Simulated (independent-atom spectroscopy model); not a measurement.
Simulated: specular X-ray reflectivity by Parratt recursion with Névot-Croce roughness and Henke factors; no beam divergence or background; θ is the grazing angle of incidence, not 2θ. Photon energy 17479.3 eV (λ = 0.7093 Å).

Task: A film of WO₃ lies on Si (density 2.33 g/cm³, roughness 0.34 nm). What thickness, density and surface roughness give this curve?

(θ (°), log₁₀ R): (0.080, -0.04), (0.110, -0.07), (0.140, -0.15), (0.170, -0.63), (0.200, -1.73), (0.230, -1.42), (0.260, -2.19), (0.290, -2.68), (0.320, -2.24), (0.350, -2.69), (0.380, -4.56), (0.410, -3.02), (0.440, -3.05), (0.470, -3.93), (0.500, -4.11), (0.530, -3.56), (0.560, -3.82), (0.590, -4.84), (0.620, -4.29), (0.650, -4.11), (0.680, -4.49), (0.710, -4.94), (0.740, -4.62), (0.770, -4.63), (0.800, -4.96), (0.830, -5.10), (0.860, -4.98), (0.890, -5.08), (0.920, -5.29), (0.950, -5.35), (0.980, -5.35), (1.010, -5.46), (1.040, -5.59), (1.070, -5.64), (1.100, -5.69), (1.130, -5.79), (1.160, -5.88), (1.190, -5.95), (1.220, -6.02), (1.250, -6.10)

Result: The curve was made with thickness 17.7 nm, density 6.33 g/cm³ and roughness 0.93 nm. In a fit the fringe spacing fixes the thickness, the fringe contrast, and the critical angle where the film's is the higher one, the density, and the decay at high angle the roughness. Three successive clear minima on this grid, from 0.59° to 0.83°, give λ/(2Δsin θ) ≈ 17 nm without a refraction correction.
